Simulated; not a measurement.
## Electric field gradients in AlH2Pb3OF9

The cell is a structure deposited in the COD whose atoms were relaxed with PBE, the cell held.

```
Al H Pb O F
1.0
     5.66370    0.00000    0.00000
    -0.06992    5.86548    0.00000
    -0.89062   -1.93787   12.52380
Al H Pb O F
2 4 6 2 18
Direct
  0.80272 0.61903 0.30996
  0.19728 0.38097 0.69004
  0.60145 0.33832 0.57078
  0.39855 0.66168 0.42922
  0.83092 0.25841 0.51271
  0.16908 0.74159 0.48729
  0.31338 0.12105 0.36708
  0.68662 0.87895 0.63292
  0.75517 0.05522 0.12045
  0.24483 0.94478 0.87955
  0.27015 0.51210 0.11647
  0.72985 0.48790 0.88353
  0.66149 0.21820 0.51606
  0.33851 0.78180 0.48394
  0.06492 0.76707 0.27299
  0.93508 0.23293 0.72701
  0.72955 0.51664 0.16611
  0.27045 0.48336 0.83389
  0.87447 0.71518 0.45057
  0.12553 0.28482 0.54943
  0.52046 0.49092 0.33736
  0.47954 0.50908 0.66264
  0.63946 0.88226 0.29387
  0.36054 0.11774 0.70613
  0.95632 0.35058 0.31100
  0.04368 0.64942 0.68900
  0.50337 0.24102 0.98905
  0.49663 0.75898 0.01095
  0.00306 0.24866 0.99538
  0.99694 0.75134 0.00462
  0.33631 0.12963 0.17329
  0.66369 0.87037 0.82671
```

Atoms are numbered from 1 in the order listed; like atoms form one site, named after its first atom.

Method: Kohn–Sham DFT, r2SCAN, plane waves and PAW, scalar-relativistic, 500 eV cutoff, Γ-centred 4×4×2 k-points, Fermi–Dirac smearing 0.02 eV.

V_zz is the principal component of the electric field gradient with the largest magnitude, η = (V_xx − V_yy)/V_zz and C_Q = eQV_zz/h.

²⁷Al: I = 5/2, Q = 146.6 mb; 2H: I = 1, Q = 2.858 mb; ¹⁷O: I = 5/2, Q = -25.58 mb. Quadrupole moments are those of Pyykkö's year-2017 table.

Question: Which values are expected at the nuclei?

Answer: 

| site | atoms (order as listed) | first shell | V_xx, V_yy, V_zz (10²¹ V/m²) | η | C_Q (MHz) |
| --- | --- | --- | --- | --- | --- |
| Al | 1, 2 | 6 F at 1.81–1.85 Å | -0.080, -0.27, 0.35 | 0.54 | 1.23 |
| H3 | 3, 4 | 1 O at 0.99 Å; also 1 F at 1.62 Å | -1.32, -1.70, 3.01 | 0.13 | 0.208 |
| H5 | 5, 6 | 1 O at 0.99 Å; also 1 F at 1.70 Å | -1.39, -1.77, 3.16 | 0.12 | 0.218 |
| Pb7 | 7, 8 | 6 F at 2.48–2.67 Å, 2 O at 2.63–2.66 Å | 3.35, 6.15, -9.50 | 0.30 | – |
| Pb9 | 9, 10 | 8 F at 2.45–2.91 Å; also 3 F at 3.21–3.32 Å | 0.71, 4.17, -4.87 | 0.71 | – |
| Pb11 | 11, 12 | 7 F at 2.44–2.65 Å | 1.15, 6.53, -7.68 | 0.70 | – |
| O | 13, 14 | 2 H at 0.99 Å, angle 106°; also 2 Pb at 2.63–2.66 Å | 0.88, 11.09, -11.97 | 0.85 | 7.40 |
| F15 | 15, 16 | 1 Al at 1.84 Å; also 3 Pb at 2.58–3.21 Å | -1.49, -4.52, 6.01 | 0.50 | – |
| F17 | 17, 18 | 1 Al at 1.85 Å; also 4 Pb at 2.63–3.30 Å | -1.59, -2.99, 4.58 | 0.30 | – |
| F19 | 19, 20 | 1 Al at 1.81 Å; also 2 H at 1.70–2.70 Å, 1 Pb at 2.67 Å | -1.70, -5.24, 6.94 | 0.51 | – |
| F21 | 21, 22 | 1 Al at 1.84 Å; also 1 H at 1.62 Å, 2 Pb at 2.54–3.07 Å | -1.84, -4.77, 6.61 | 0.44 | – |
| F23 | 23, 24 | 1 Al at 1.84 Å; also 2 Pb at 2.48–2.68 Å | -1.44, -5.18, 6.63 | 0.56 | – |
| F25 | 25, 26 | 1 Al at 1.81 Å; also 2 Pb at 2.56–2.91 Å | -2.66, -4.23, 6.89 | 0.23 | – |
| F27 | 27, 28 | 4 Pb at 2.45–2.54 Å | 0.35, 1.16, -1.51 | 0.54 | – |
| F29 | 29, 30 | 4 Pb at 2.44–2.60 Å | -0.28, -1.02, 1.31 | 0.56 | – |
| F31 | 31, 32 | 3 Pb at 2.48–2.54 Å; also 1 Pb at 3.32 Å | 1.18, 1.67, -2.85 | 0.17 | – |

At F15, F17, F19, F21, F23 and F25 V_zz points along its bond to Al (within 11°) in each case. At H3 and H5 V_zz points along its bond to O (within 3°) in each case.

Pb, F have no stable isotope with a ground-state quadrupole moment in the table, so no C_Q is given.

The largest force is 0.5 eV/Å, so the atoms aren't at the calculated equilibrium and relaxing them would move these values. Spin–orbit coupling is left out, which by the program's warning shifts gradients at and beside Pb by some per cent, and by up to a factor of two. With these PAW files V_zz is typically within 2 to 3 % of all-electron values, but misses above 10 % occur on Al. The lattice is static: at room temperature water may turn and average the couplings of its hydrogen. The database positions were far from equilibrium, so the relaxed structure may not be the compound's real one.

Hardware: 4 threads of Arm Neoverse V1 (aarch64; 8 cores open to the job, memory cap 8.0 GiB, no GPU), a shared host with a load of 0.7 a core. Wall time 82 s, CPU time 5.4 min, peak memory 3.2 GiB.
